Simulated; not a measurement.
Theory: DFT PBE, scalar-relativistic, plane waves, PAW. Settings: cutoff 420 eV, Γ-centred meshes spaced at most about 0.3 Å⁻¹, and about 0.25 Å⁻¹ or finer for metals (2π included), Gaussian smearing. No spin polarisation.

These are static total energies at zero pressure.

Question: Order these relaxed structures of InAsS4 by energy, lowest first, with the energy over the lowest of them.
A.

```cif
data_structure
_symmetry_space_group_name_H-M 'P-6m2'
_symmetry_Int_Tables_number 187
_cell_length_a 6.7851
_cell_length_b 6.7851
_cell_length_c 3.3049
_cell_angle_alpha 90.000
_cell_angle_beta 90.000
_cell_angle_gamma 120.000
_cell_volume 131.77
loop_
_atom_site_label
_atom_site_type_symbol
_atom_site_symmetry_multiplicity
_atom_site_Wyckoff_symbol
_atom_site_fract_x
_atom_site_fract_y
_atom_site_fract_z
_atom_site_occupancy
In1 In 1 a 0.00000 0.00000 0.00000 1
As1 As 1 e 0.66667 0.33333 0.00000 1
S1 S 1 c 0.33333 0.66667 0.00000 1
S2 S 3 k 0.17386 0.34772 0.50000 1
```

B.

```cif
data_structure
_symmetry_space_group_name_H-M 'F-43m'
_symmetry_Int_Tables_number 216
_cell_length_a 7.7309
_cell_length_b 7.7309
_cell_length_c 7.7309
_cell_angle_alpha 90.000
_cell_angle_beta 90.000
_cell_angle_gamma 90.000
_cell_volume 462.06
loop_
_atom_site_label
_atom_site_type_symbol
_atom_site_symmetry_multiplicity
_atom_site_Wyckoff_symbol
_atom_site_fract_x
_atom_site_fract_y
_atom_site_fract_z
_atom_site_occupancy
In1 In 4 c 0.25000 0.25000 0.25000 1
As1 As 4 b 0.50000 0.00000 0.00000 1
S1 S 16 e 0.13249 0.36751 0.63249 1
```

C.

```cif
data_structure
_symmetry_space_group_name_H-M 'P4/mmm'
_symmetry_Int_Tables_number 123
_cell_length_a 3.7327
_cell_length_b 3.7327
_cell_length_c 10.3001
_cell_angle_alpha 90.000
_cell_angle_beta 90.000
_cell_angle_gamma 90.000
_cell_volume 143.51
loop_
_atom_site_label
_atom_site_type_symbol
_atom_site_symmetry_multiplicity
_atom_site_Wyckoff_symbol
_atom_site_fract_x
_atom_site_fract_y
_atom_site_fract_z
_atom_site_occupancy
In1 In 1 a 0.00000 0.00000 0.00000 1
As1 As 1 d 0.50000 0.50000 0.50000 1
S1 S 2 g 0.00000 0.00000 0.60063 1
S2 S 2 h 0.50000 0.50000 0.10668 1
```

D.

```cif
data_structure
_symmetry_space_group_name_H-M 'P-6m2'
_symmetry_Int_Tables_number 187
_cell_length_a 6.6798
_cell_length_b 6.6798
_cell_length_c 3.3523
_cell_angle_alpha 90.000
_cell_angle_beta 90.000
_cell_angle_gamma 120.000
_cell_volume 129.54
loop_
_atom_site_label
_atom_site_type_symbol
_atom_site_symmetry_multiplicity
_atom_site_Wyckoff_symbol
_atom_site_fract_x
_atom_site_fract_y
_atom_site_fract_z
_atom_site_occupancy
In1 In 1 a 0.00000 0.00000 0.00000 1
As1 As 1 c 0.33333 0.66667 0.00000 1
S1 S 1 e 0.66667 0.33333 0.00000 1
S2 S 3 k 0.00126 0.50063 0.50000 1
```

Answer: C (0 meV/atom), D (36 meV/atom), A (416 meV/atom), B (573 meV/atom). Forms: C P4/mmm; D P-6m2; A P-6m2; B F-43m. C holds S–S pairs (shortest 2.07 Å) (bonds between like non-metal atoms; other contacts aren't counted). All come from invented guesses. The lowest form computed isn't among them: it has space group I422 (No. 97), 20.7 Å³/atom and lies 152 meV/atom below the best shown. Even the lowest of the cells shown lies +0.28 eV/atom against the elements.

No dispersion correction is applied, so the spacing and binding between layers, chains or molecules are poorly described (P4/mmm), and this can change margins and order among such cells. Cells relaxed within their symmetry can be saddle points. Some types were kept out of the candidates beforehand, so the set may lack a known form.
